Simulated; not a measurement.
Here is the system:

HfGeSe:
```
CELL_PARAMETERS angstrom
      3.72836     0.00000     0.00000
      0.00000     3.72836     0.00000
      0.00000     0.00000     8.24620
ATOMIC_POSITIONS crystal
  Hf 0.00000 0.50000 0.73855
  Hf 0.50000 0.00000 0.26145
  Ge 0.00000 0.00000 0.00000
  Ge 0.50000 0.50000 0.00000
  Se 0.50000 0.00000 0.61975
  Se 0.00000 0.50000 0.38025
```

This is the PBE-relaxed structure.

### Question
All from PBE (plane waves, PAW), unless another level is named. Estimate the electronic character.

### Answer
metallic (no gap).

### Question
Predict the density of states at the Fermi level.

### Answer
0.05 states/eV per atom (mean over ±0.08 eV).

### Question
Give the formation energy from the elements (no fitted shifts).

### Answer
-0.93 eV/atom.

Space group P4/nmm. The workflow started from a Materials Project entry (that database holds measured and hypothetical structures alike); the Crystallography Open Database files this formula in space group No. 129, but the cells were not matched. Its standing as an ambient phase is unchecked. Symmetry was held in the PBE relaxation; whether a distortion lowers the energy is not shown. The run is not spin-polarised. The references are the lowest solids computed at this level, not always the standard phases. Spin–orbit coupling is left out wherever it is not named.

Potentials: the earlier of the program's two PAW sets.
